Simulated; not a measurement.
LaAl2Si2:
```
LaAl2Si2
1.0
    4.24821     0.00000     0.00000
   -2.12410     3.67906     0.00000
    0.00000     0.00000     6.99359
La Al Si
1 2 2
Direct
  0.00000   0.00000   0.00000
  0.33333   0.66667   0.63704
  0.66667   0.33333   0.36296
  0.33333   0.66667   0.27303
  0.66667   0.33333   0.72697
```

Relaxed with PBE. Special points in fractions of this cell's reciprocal vectors: Γ (0.000, 0.000, 0.000); M (0.500, 0.000, 0.000); K (0.333, 0.333, 0.000); A (0.000, 0.000, 0.500); L (0.500, 0.000, 0.500); H (0.333, 0.333, 0.500).

Question: List the band energies nearest the Fermi level at these points for PBE (plane waves, PAW).

Answer: In eV from the Fermi level; about four levels below and three above (degenerate sets whole), none deeper than 8.9 eV; points with the same levels are listed once.

```tsv
k	below	above
Γ	-0.65 -0.52 -0.52 -0.03	0.28 0.83 0.83
M	-2.77 -2.77 -2.41 -2.10 -1.03	1.30 1.69 1.75
K	-4.64 -2.30 -2.30 -2.08	1.26 1.47 1.47
A	-1.70 -1.70 -1.50 -1.50 -0.41	0.56 0.56 0.58
L	-1.26 -0.95 -0.87 -0.11	1.39 1.79 1.88
H	-4.09 -3.16 -2.33 -2.33	0.59 0.59 1.53
```

Space group P-3m1. The workflow started from a Materials Project entry (that database holds measured and hypothetical structures alike); the Crystallography Open Database copy checked does not list it. Its standing as an ambient phase is unchecked. Symmetry was held in the PBE relaxation; whether a distortion lowers the energy is not shown. Spin–orbit coupling is left out wherever it is not named.

Potentials: the later of the program's two PAW sets.
